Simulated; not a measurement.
Relaxed polymorphs of Sc. Calculation: PBEsol (plane waves to 420 eV, PAW, scalar-relativistic). One row is withheld; estimate it from its structure type, its coordination and the trend of the others.

```tsv
structure	coordination	E − E(first row) (eV/atom)	V (Å³/atom)
P6₃/mmc, hP2, hcp (Mg type)	Sc 12 (anticuboctahedral)	0.00	23.65
P6₂22, hP3	–	0.13	23.70
Fm-3m, cF4, fcc (Cu type)	Sc 12 (cuboctahedral)	0.05	23.60
Im-3m, cI2, bcc (W type)	Sc 8 (cubic)+6	___	___
```

**Question.** Some entries are withheld; supply them.

**Answer.** 
- Im-3m, cI2, bcc (W type), E − E(first row) (eV/atom): 0.11
- Im-3m, cI2, bcc (W type), V (Å³/atom): 23.87

The withheld cell: Im-3m (No. 229), cI2, bcc (W type); a = 3.628 Å, b = 3.628 Å, c = 3.628 Å, α = 90.00°, β = 90.00°, γ = 90.00°; Sc 2a (0.000, 0.000, 0.000). Coordination numbers (neighbours up to the widest gap in distance over summed covalent radii, below 1.35; n+m marks a second, longer set).

Each run could gain symmetry but not lose that of its start, so entries can be saddle points. From databases, or of a type measured for this composition: P6₃/mmc, hP2, hcp (Mg type); P6₂22, hP3 (relaxed from a P6₁22 database cell, gaining symmetry); Fm-3m, cF4, fcc (Cu type). The bcc cell was made by substitution; bcc is scandium's high-temperature phase. Static energies at zero pressure. No spin polarisation in the result. A magnetic state may lie lower.
